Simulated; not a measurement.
# Property card for Cu₂Te

Cu2Te:
```
CELL_PARAMETERS angstrom
      5.65012     0.00000     0.00000
      0.00000     5.65012     0.00000
      0.00000     0.00000     5.65012
ATOMIC_POSITIONS crystal
  Cu 0.75000 0.75000 0.75000
  Cu 0.75000 0.25000 0.25000
  Cu 0.25000 0.75000 0.25000
  Cu 0.25000 0.25000 0.75000
  Te 0.00000 0.00000 0.00000
  Te 0.50000 0.50000 0.50000
```

Space group Pn-3m (No. 224); conventional cell a = b = c = 5.650 Å, α = β = γ = 90.00°.

Method: PBE (plane waves, PAW). Structure relaxed to zero pressure with the same functional. Other levels are named where they apply.

**Cell and energy**

- Volume per atom: 30.06 Å³
- Density: 4.69 g/cm³
- Formation energy from the elements (no fitted shifts): 0.26 eV/atom

**Electronic structure**

- Band gap: 1.93 eV (indirect)
- Valence-band maximum: on the Γ–R line, 46 % of the way from Γ
- Conduction-band minimum: at Γ
- Smallest direct gap on the standard path: 1.96 eV
- Electron effective mass: 0.28 mₑ (isotropic)
- Hole effective mass: 2.8, 2.8, 3.0 mₑ (principal values)

**Mechanics**

- Bulk modulus (Birch–Murnaghan fit): 398 kbar
- Pressure derivative B′: 4.8

A made-up cell: these elements were put on the sites of a structure type; neither database checked (COD, Materials Project) lists it. Whether it is the stable phase at ambient conditions was not checked. The PBE relaxation kept the symmetry of its start; its stability against distortions is not shown here. No spin polarisation was allowed. The references are the lowest solids computed at this level, not always the standard phases. Spin–orbit coupling is left out wherever it is not named.

Potentials: the later of the program's two PAW sets.
